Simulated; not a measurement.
In the unnamed program at the LDA level (PAW), BeO in the hexagonal phase (P6_3mc; Pearson symbol hP12) relaxes to a = 2.660 Å, c = 13.012 Å. Be on 2a has 4 nearest neighbours from 1.63 Å (tetrahedral); Be on 2b has 4 nearest neighbours from 1.63 Å (tetrahedral); Be on 2b has 4 nearest neighbours from 1.63 Å (tetrahedral); O on 2a has 4 nearest neighbours from 1.63 Å (tetrahedral). Its formation energy from the elements is -2939 meV/atom, with no fitted shifts.

The Kohn–Sham gap is 7.36 eV (indirect). The valence maximum lies at Γ and the conduction minimum at M (3 equivalent valleys). Electrons at the band edge weigh 0.45, 0.69, 0.96 mₑ (principal values).

An equation-of-state fit gives a bulk modulus of 232 GPa. The relaxed-ion elastic constants in GPa are C11 = 466, C12 = 143, C13 = 85.9, C33 = 524, C44 = 143. The elastic constants imply a Debye temperature near 1270 K. Perturbation theory gives ε∞ = 3.10 (xx = yy), 3.12 (zz). Letting the ions move raises it to ε0 = 6.70 (xx = yy), 6.93 (zz). Born charges are Be +1.77 to +1.80, O -1.79 to -1.78 e. The phonon dispersion is stable (no imaginary branch). Without the LO–TO term the highest mode at Γ lies at 1073 cm⁻¹.

A made-up cell: these elements were put on the sites of a structure type. Its sites differ from those of the usual phase in this space group: another stacking or structure type. The cell was relaxed with LDA under the symmetry of its start. The references are the lowest solids computed at this level, not always the standard phases (solids in place of the gases).

Potentials: the later of the program's two PAW sets.
